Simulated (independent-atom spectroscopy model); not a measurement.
# Neutron scattering length density of TiSb₂

Material: TiSb₂, density 7.531 g/cm³ (from a cell in the Crystallography Open Database). Calculated from tabulated bound coherent scattering lengths (real part) and cross sections, with absorption scaled as 1/v; nuclear scattering only.

Input settings:

```yaml
task: "neutron"
elements: ["Ti", "Sb"]
counts: [1, 2]
density: 7.531   # g/cm^3
wavelength: 2.5   # A
hydrogen: "none present"
```

Wavelength 2.5 Å.

* Scattering length density: 1.21 × 10⁻⁶ Å⁻²
* Critical q: 0.00780 Å⁻¹
* Absorption coefficient: 0.344 cm⁻¹
* Incoherent coefficient: 0.0447 cm⁻¹
* N × coherent cross section (no crystal structure): 0.144 cm⁻¹
* 1/e length, absorption and incoherent: 25.7 mm
* X-ray scattering length density at Cu Kα (rₑNΣf₁, Henke): 54.5 × 10⁻⁶ Å⁻²
